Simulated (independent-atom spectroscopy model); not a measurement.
## X-ray reflectivity of TiN / CuO / GaN

Simulated: specular X-ray reflectivity by Parratt recursion with Névot-Croce roughness and Henke factors; no beam divergence or background; θ is the grazing angle of incidence, not 2θ. Photon energy 8047.8 eV; layers from the top.

| layer | density (g/cm³) | thickness (nm) | roughness of its top (nm) |
| --- | --- | --- | --- |
| TiN | 5.05 | 2.82 | 0.94 |
| CuO | 5.44 | 27.9 | 0.68 |
| GaN | 6.15 | substrate | 0.72 |

(θ (°), log₁₀ R): (0.080, -0.01), (0.110, -0.02), (0.140, -0.02), (0.170, -0.03), (0.200, -0.04), (0.230, -0.04), (0.260, -0.05), (0.290, -0.08), (0.320, -0.18), (0.350, -0.62), (0.380, -1.42), (0.410, -1.37), (0.440, -1.52), (0.470, -1.97), (0.500, -2.04), (0.530, -2.01), (0.560, -2.24), (0.590, -2.58), (0.620, -2.57), (0.650, -2.54), (0.680, -2.72), (0.710, -3.03), (0.740, -3.07), (0.770, -2.99), (0.800, -3.10), (0.830, -3.39), (0.860, -3.54), (0.890, -3.45), (0.920, -3.46), (0.950, -3.67), (0.980, -3.95), (1.010, -3.93), (1.040, -3.85), (1.070, -3.96), (1.100, -4.24), (1.130, -4.43), (1.160, -4.32), (1.190, -4.30), (1.220, -4.49), (1.250, -4.82)

The reflectivity stays below one half from 0.35° on. Away from its ends the grid shows 7 minima deeper than 0.02 in log₁₀ R, and log₁₀ R is -4.8 at 1.25°.
